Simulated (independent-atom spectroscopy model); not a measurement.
# Ion backscattering of Ho₄CdNi

Material: Ho₄CdNi, density 9.261 g/cm³ (from a DFT-relaxed cell). Calculated for a thin film: kinematic factor at the mean atomic weight, Rutherford cross section in the laboratory frame with L'Ecuyer screening, area = atoms × cross section. Energy loss, isotope splitting and nuclear resonances are left out, resolution is ideal, and atoms about as light as the ion give no peak.

Conditions: 2 MeV ⁴He ions, scattering angle 170°.

```csv
energy (keV),assignment,relative intensity,kinematic factor,cross section (b/sr)
1525,Ni,4.4,0.7625,1.02
1736,Cd,12.9,0.8681,3.00
1816,Ho,100.0,0.9081,5.82
```

Question: How do the shares of the listed intensity compare with the atomic fractions?

Answer: Ho: 85.3 % of the intensity, 66.7 % of the atoms; Cd: 11.0 % of the intensity, 16.7 % of the atoms; Ni: 3.7 % of the intensity, 16.7 % of the atoms. The Rutherford cross section grows roughly as Z².
